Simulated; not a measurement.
## ReNi2Sb2, settings compared

Run with:

```bash
dft run input.yaml --threads 1 --pin off --max-ram 2560MiB --backend cpu --events-out ev --progress --plain --runs-dir out
```

The input file (plane waves):

```yaml
crystal:
  lattice:
    - [0.0, 4.082153, 0.0]
    - [4.082153, 0.0, 0.0]
    - [2.041076, 2.041076, -4.698164]
  atoms:
    - { symbol: Sb, position: [0.375, 0.375, 0.25] }
    - { symbol: Sb, position: [0.625, 0.625, 0.75] }
    - { symbol: Ni, position: [0.75, 0.25, 0.5] }
    - { symbol: Ni, position: [0.25, 0.75, 0.5] }
    - { symbol: Re, position: [0.0, 0.0, 0.0] }
  symmetry: { tolerance: 0.0003 }
kpoints:
  mp_grid: { grid: [5, 5, 5], shift: [0, 0, 0] }
magnetization:
  spin_polarized: false
scf:
  occupations: { method: cold, width: 0.2705 }
hamiltonian:
  pseudopotentials: { kind: paw }
  xc: r2scan
basis:
  ecutwfc: 500
output:
  forces: true
  stress: true
  eigenvalues: true
```

Origin of the cell: a known structure type with other elements, at an estimated volume, so it need not be a known compound.

Output of this run (shortened):

```
SCF iter   1: F=—  HF=-35563.443440 eV  Δρ=1.61e-2  dr2=2.67e-1  dr2_τ=1.77e-1
SCF iter   2: F=—  HF=-35563.634135 eV  S|Δr|=    0.00e0  Δρ=7.07e-3  dr2=2.47e-2  dr2_τ=8.81e-3  defer=27
SCF iter   3: F=—  HF=-35563.637647 eV  S|Δr|=    0.00e0  Δρ=2.98e-3  dr2=5.23e-3  dr2_τ=5.97e-4  defer=27
SCF iter   4: F=—  HF=-35563.638677 eV  S|Δr|=    0.00e0  Δρ=2.70e-3  dr2=4.87e-3  dr2_τ=4.29e-5  defer=27
SCF iter   5: F=—  HF=-35563.638650 eV  S|Δr|=    0.00e0  Δρ=1.49e-3  dr2=1.46e-3  dr2_τ=7.26e-5  defer=27
SCF iter   6: F=—  HF=-35563.638561 eV  S|Δr|=    0.00e0  Δρ=9.85e-4  dr2=6.06e-4  dr2_τ=5.76e-6  defer=27
SCF iter   7: F=—  HF=-35563.638533 eV  S|Δr|=    0.00e0  Δρ=4.39e-4  dr2=1.11e-4  dr2_τ=7.69e-7  defer=27
SCF iter   8: F=—  HF=-35563.638536 eV  S|Δr|=    0.00e0  Δρ=6.43e-5  dr2=2.99e-6  dr2_τ=3.17e-8  defer=27
SCF iter   9: F=—  HF=-35563.638544 eV  S|Δr|=    0.00e0  Δρ=2.23e-5  dr2=3.14e-7  dr2_τ=2.56e-9  defer=27
SCF iter  10: F=-35563.638544 eV  HF=-35563.638544 eV  S|Δr|=    0.00e0  Δρ=2.42e-6  dr2=5.89e-9  dr2_τ=7.56e-10
SCF 1 converged in 10 iterations: F = -35563.638544 eV  dr2 = 5.89e-9
SCF converged after 10 iterations
Stability not checked: this state was not tested for a lower state beside it, because cold or Methfessel-Paxton smearing, or corrected tetrahedra, fill the levels in a way that the test cannot read (fill_not_monotonic; […]
Free energy (F): -35563.638544 eV
Harris-Foulkes:  -35563.638544 eV  (|F-HF|=5.75e-10)
Internal energy: -35563.671961 eV  (E = F + TS)
E sigma→0 (E₀):  -35563.649683 eV
Entropy (-TS):   0.033417 eV (6.683 meV/atom)
Fermi energy:    18.395238 eV
--- Per-component energies (eV) ---
  E_band       = -932.799186
  E_kinetic    = 1536.858553
  E_local      = -11799.613735  (includes V_loc(G=0)·N_el)
  E_nonlocal   = 2085.824766
  E_hartree    = 5147.018625
  E_xc         = -799.608536
  E_vxc        = -781.802635  (∫ρ·V_xc dr)
  E_paw        = -21205.291067  (= ΣΔE_a)
  E_vpaw       = -2317.422225  (= ΣTr[D̂ρ^β])
  E_aug_tail   = 0.000432  (compensation charges beyond the density's cutoff)
  E_vtau       = 49.317569  (kinetic-family band-sum trace: ∫τ·v_τ [+ j·A + Jᵃ·Aᵃ] dr)
  E_ewald      = -10528.802064
  E_core_change = -0.058934  (= ΣΔE_core)
  E_smearing   = 0.033417  (= −TS)
  Σ components = -35563.638544   (vs F -35563.638544, Δ=0.00e0)
--- Forces (eV/Å), atoms counted from 1 ---
  atom   1  Sb    -0.000000    -0.000000    -3.447633
  atom   2  Sb     0.000000     0.000000     3.447633
  atom   3  Ni     0.000000     0.000000     0.000000
  atom   4  Ni    -0.000000    -0.000000    -0.000000
  atom   5  Re     0.000000    -0.000000     0.000000
  max |Σ_I F_I| component: 6.94e-18 eV/Å
--- Stress (GPa, compression-positive) ---
       10.214997       0.000000       0.000001
        0.000000      10.214997       0.000001
        0.000001       0.000001      36.455274
  P = ⅓ Tr σ = 18.9618 GPa (189.618 kbar)
```

The same input was run again with these changes:

1. `magnetization` { spin_polarized: false } → { spin_polarized: true } (starts: random); typed moments: Sb1 1, Sb2 2, Ni3 0.5, Ni4 -0.5, Re5 1
2. `kpoints.mp_grid.grid` [5, 5, 5] → [2, 2, 2]
3. `accuracy` default → high; `kpoints.mp_grid.shift` [0, 0, 0] → [0.5, 0.5, 0.5]
4. `scf.conv_thr` default → 0.3; `scf.max_iter` default → 100

```
 run            end  SCF iterations  P (GPa)  max force component (eV/Å)  moment (μB)  ΔE(σ→0) (meV/atom)
base      converged              10    18.96                       3.448            –                   0
   1      converged              26    24.27                       3.787         2.61              -36.80
   2      converged              11    18.49                       2.518            –              184.68
   3      converged              13    19.18                       3.465            –                8.29
   4  input refused               0        –                           –            –                   –
```

Energies are compared only where functional, datasets, charge and starting cell are the same.

Not properties of the system: run 2 (too coarse or loose: `kpoints.mp_grid.grid` = [2, 2, 2]).

Caveats of the base run: no spin polarisation, so a magnetic state may lie lower; no spin-orbit coupling, though heavy elements are present; the k mesh is coarse if the cell is a metal; wide smearing.

Run 1: one start, so the magnetic state may not be the lowest.
Run 3: the k mesh keeps only part of the crystal's symmetry.

Time of the base run: 13 s on 1 thread of Arm Neoverse V1, with other jobs on the host, peak memory 0.57 GiB, from the program's own first density.
